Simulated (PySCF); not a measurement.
# Data sheet of H3FGe (SMILES [F][GeH3])

**Molecular properties.** Dipole moment: 2.25 D (M06-2X/def2-TZVPD, PySCF) [1]. Dipole moment: 2.18 D (PBE0/def2-TZVPD, PySCF) [1]. Highest occupied level: -11.06 eV (M06-2X/def2-TZVPD, PySCF) [1]. Highest occupied level: -9.72 eV (PBE0/def2-TZVPD, PySCF) [1]. Mean static polarisability: 31.5 bohr³ (M06-2X/def2-TZVPD, PySCF) [1]. Mean static polarisability: 32.3 bohr³ (PBE0/def2-TZVPD, PySCF) [1]. Orbital gap: 11.35 eV (M06-2X/def2-TZVPD, PySCF) [1]. Orbital gap: 9.30 eV (PBE0/def2-TZVPD, PySCF) [1].

[1] gas phase, geometry PBE0-D3(BJ)/def2-TZVP.

Levels differ between rows, so values are not all on one footing.
